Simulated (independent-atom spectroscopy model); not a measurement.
Calculated thin-foil intensities (RBEB ionisation, xraylib yields and rates) for an ideal detector. Only a fixed set of main lines is modelled (Kα, Kβ; from Sc Lℓ, Lη, Lα, Lβ1-4,6,15, Lγ1-3; from Gd Mα and Mβ, which are rough), and Siegbahn partners within 80 eV are merged at their weighted mean. Lines under 0.5 % are left out. Conditions: 200 keV beam, spectrum up to 20 keV.

Question: Every element of the compound shows at least one peak. Which elements are present, and in what ratio?

```
energy (keV)  relative intensity
       1.254                19.9
       1.291                68.9
       1.328                26.1
       2.253                 1.0
       2.558                27.9
       2.683                10.1
       2.755                 2.3
       2.836                 1.5
       2.965                0.57
       5.743                 4.2
       6.491               100.0
       6.534                 1.2
       7.204                 8.4
       7.248                44.0
       7.370                11.8
       7.374                0.99
       7.636                16.9
       8.426                 7.7
       8.737                 4.9
      19.150                 3.8
      19.279                 7.2
```

In this model the signal per atom, relative to the largest, is 0.711 for the peak at 1.254, 0.895 for the peak at 6.491, 1.00 for the peak at 2.558.

Answer: Dy₄MgRu. Assignments: 1.254 Mg Kα1,2, 1.291 Dy Mα1,2, 1.328 Dy Mβ, 2.253 Ru Lℓ, 2.558 Ru Lα1,2, 2.683 Ru Lβ1, 2.755 Ru Lβ3,4, 2.836 Ru Lβ2,15, 2.965 Ru Lγ1, 5.743 Dy Lℓ, 6.491 Dy Lα1,2, 6.534 Dy Lη, 7.204 Dy Lβ4, 7.248 Dy Lβ1, 7.370 Dy Lβ3, 7.374 Dy Lβ6, 7.636 Dy Lβ2,15, 8.426 Dy Lγ1, 8.737 Dy Lγ2,3, 19.150 Ru Kα2, 19.279 Ru Kα1. Intensity over signal per atom gives Mg 19.9/0.711 ≈ 28, Dy 100.0/0.895 ≈ 110, Ru 27.9/1.00 ≈ 28, in the ratio 1 : 4 : 1.
